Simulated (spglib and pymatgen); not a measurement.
Space group P2₁3 (No. 198); a = b = c = 5.8151 Å, α = β = γ = 90.00°

```csv
atom,site,symmetry,x,y,z
N,4a,.3.,0.0639,0.0639,0.0639
N,4a,.3.,0.9541,0.9541,0.9541
```

List the strongest reflections for Ag Kα radiation (λ = 0.560885 Å).

Simulated powder pattern, Ag Kα, λ = 0.560885 Å (kinematic, ideal powder, no thermal factors, no anomalous dispersion; the 30 strongest lines at most, above 1 %, up to 2θ = 30°):

```tsv
2θ (°)	I/Imax (%)	hkl
9.58	100	(111)
11.07	41	(200)
12.38	5.1	(210)+(201)
13.57	5.9	(211)
15.68	15	(220)
16.64	1.8	(221)
18.41	9.2	(311)
19.23	2.8	(222)
20.03	4.8	(302)+(320)
20.79	7.4	(321)+(312)
22.94	4.1	(322)+(410)
23.61	1.6	(411)+(330)
24.27	1.1	(331)
27.91	2.8	(430)+(403)
28.47	4.9	(413)+(431)
```

Coordinates from mp-154 of the Materials Project (computed, not measured). Analysis: spglib and pymatgen, 0.01 Å.
